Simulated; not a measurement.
Li₃In₂:
```yaml
crystal:
  lattice:
    - [2.38571, 1.37739, 4.88650]
    - [-2.38571, 1.37739, 4.88650]
    - [0.00000, -2.75478, 4.88650]
  atoms:
    - { symbol: Li, position: [0.00000, 0.00000, 0.00000] }
    - { symbol: Li, position: [0.40434, 0.40434, 0.40434] }
    - { symbol: Li, position: [0.59566, 0.59566, 0.59566] }
    - { symbol: In, position: [0.79159, 0.79159, 0.79159] }
    - { symbol: In, position: [0.20841, 0.20841, 0.20841] }
```

Relaxed with PBE. Special points in fractions of this cell's reciprocal vectors: Γ (0.000, 0.000, 0.000); T (0.500, 0.500, 0.500); H2 (0.780, 0.220, 0.500); H0 (0.500, -0.220, 0.220); L (0.500, 0.000, 0.000); S0 (0.360, -0.360, 0.000); S2 (0.640, 0.000, 0.360); F (0.500, 0.000, 0.500).

Problem. List the band energies nearest the Fermi level at these points for the unnamed program at the PBE level (PAW).

Solution. In eV from the Fermi level; about four levels below and three above (degenerate sets whole), none deeper than 8.9 eV; points with the same levels are listed once.

```
k                     below                above
--  -----------------------  -------------------
Γ         -7.98 -1.93 -0.83       0.66 0.66 1.48
T               -7.52 -4.62  0.64 0.64 1.30 1.30
H2  -5.05 -2.78 -2.42 -0.27       1.61 3.80 4.10
L   -6.25 -5.28 -1.64 -0.67       0.85 1.06 1.09
S0  -5.26 -2.89 -1.56 -1.37       2.47 2.81 4.31
F   -4.63 -2.55 -1.71 -1.66       1.19 4.86 5.44
```

Space group R-3m. The workflow started from an entry of the Crystallography Open Database (COD). Its standing as an ambient phase is unchecked. The PBE relaxation kept the symmetry of its start; whether a distortion lowers the energy is not shown. Scalar-relativistic: spin–orbit coupling is off unless named, which matters more the heavier the elements.

Potentials: the later of the program's two PAW sets.
